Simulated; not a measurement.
Consider the following.

YGeO:
```yaml
crystal:
  lattice:
    - [3.43324, 0.00000, 0.00000]
    - [0.00000, 3.43324, 0.00000]
    - [0.00000, 0.00000, 7.96332]
  atoms:
    - { symbol: Y, position: [0.00000, 0.50000, 0.66882] }
    - { symbol: Y, position: [0.50000, 0.00000, 0.33118] }
    - { symbol: Ge, position: [0.00000, 0.00000, 0.00000] }
    - { symbol: Ge, position: [0.50000, 0.50000, 0.00000] }
    - { symbol: O, position: [0.50000, 0.00000, 0.61178] }
    - { symbol: O, position: [0.00000, 0.50000, 0.38822] }
```

This is the PBEsol-relaxed structure.

Q: All from PBEsol (plane waves, PAW), unless another level is named. Give the electronic character.

A: metallic (no gap).

Q: Next, the density of states at the Fermi level?

A: 0.34 states/eV per atom (mean over ±0.08 eV).

Q: Next, the formation energy from the elements (no fitted shifts)?

A: -2.04 eV/atom.

Space group P4/nmm. The start of the workflow was typed in or built on a structure type; neither database checked (COD, Materials Project) lists it. Whether it is the stable phase at ambient conditions was not checked. Symmetry was held in the PBEsol relaxation; whether a distortion lowers the energy is not shown. No spin polarisation was allowed. The volume moved by -16 % from the start of the relaxation. The references are the lowest solids computed at this level, not always the standard phases (solids in place of the gases). Spin–orbit coupling is left out wherever it is not named.

Potentials: the earlier of the program's two PAW sets. The files were generated under PBE; for other functionals the program regenerates the frozen cores, and for LDA and PBEsol the local potential too.
